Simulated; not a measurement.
## Cs2RbAlBr6 (Fm-3m), frozen normal mode

All numbers below come from DFT PBE, scalar-relativistic, plane waves, PAW. Settings: plane waves to 420 eV, k-mesh 4×4×4 (Γ-centred), Gaussian smearing 0.05 eV. No spin polarisation. Energies are free energies at this smearing, counted from the undisturbed cell; pressure is positive in compression.

The undisturbed cell (relaxed at this level; it needn't be the usual structure):

```
Cs Rb Al Br
1.0
     0.00000    5.81620    5.81620
     5.81620    0.00000    5.81620
     5.81620    5.81620    0.00000
Cs Rb Al Br
2 1 1 6
Cartesian
  8.7243 8.7243 8.7243
  2.9081 2.9081 2.9081
  5.8162 5.8162 5.8162
  0.0000 0.0000 0.0000
  2.5321 5.8162 5.8162
  5.8162 5.8162 2.5321
  9.1003 5.8162 5.8162
  5.8162 2.5321 5.8162
  5.8162 9.1003 5.8162
  5.8162 5.8162 9.1003
```

A zone-centre mode of this cell is frozen in: each atom moves by x times its row below, so x is the largest displacement.
```
atom ux uy uz
 Cs1   0.000   0.000   0.000
 Cs2   0.000   0.000   0.000
 Rb3   0.000   0.000   0.000
 Al4   0.000   0.000   0.000
 Br5   0.000   0.707   0.000
 Br6   0.000   0.707   0.000
 Br7   0.000  -0.707   0.000
 Br8  -0.707   0.000  -0.707
 Br9   0.707   0.000   0.707
Br10   0.000  -0.707   0.000
```

```
  x (Å)  ΔE (meV/cell)
-0.4000          -22.8
-0.2000          -10.3
 0.0000            0.0
 0.0500           -0.7
 0.1000           -2.9
 0.1500           -6.2
 0.2500          -14.8
 0.3000          -18.9
 0.3500          -21.9
```

Question: Predict the force along the mode (eV/Å) at each point.

Answer:
```tsv
x (Å)	force along the mode (eV/Å)
-0.4000	0.01
-0.2000	-0.09
0.0000	0.00
0.0500	0.03
0.1000	0.06
0.1500	0.08
0.2500	0.09
0.3000	0.07
0.3500	0.04
```

Cost: 9 runs of about 1.6 core-minutes in all, on AMD EPYC 9R45 (Zen 5) (shared hosts).